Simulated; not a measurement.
Here is the system:

LaAlO₃:
```cif
data_AlLaO3
_chemical_formula_sum 'Al1 La1 O3'
_space_group_name_H-M_alt 'P 1'
_space_group_IT_number 1
_cell_length_a 3.77605
_cell_length_b 3.77605
_cell_length_c 3.77605
_cell_angle_alpha 90.000
_cell_angle_beta 90.000
_cell_angle_gamma 90.000
loop_
_space_group_symop_operation_xyz
  'x, y, z'
loop_
_atom_site_label
_atom_site_type_symbol
_atom_site_fract_x
_atom_site_fract_y
_atom_site_fract_z
_atom_site_occupancy
Al1 Al 0.50000 0.50000 0.50000 1
La1 La 0.00000 0.00000 0.00000 1
O1 O 0.50000 0.50000 0.00000 1
O2 O 0.50000 0.00000 0.50000 1
O3 O 0.00000 0.50000 0.50000 1
```

This is the HSE06-relaxed structure.

Task: All from HSE06 in a plane-wave PAW code, unless another level is named. Predict the band gap.

Result: 4.88 eV (indirect).

Task: Next, the smallest direct gap on the standard path?

Result: 5.03 eV.

Task: Predict the conduction-band minimum.

Result: at Γ.

Space group Pm-3m (cubic perovskite). This is a known high-temperature phase of the composition, computed here at zero pressure and temperature. Symmetry was held in the HSE06 relaxation; its stability against distortions is not shown here. The hybrid was solved on a coarse mesh, the path and, where they were found, the r²SCAN edge points; its band edges are the extreme levels among these. Spin–orbit coupling is left out wherever it is not named.

Potentials: the later of the program's two PAW sets.
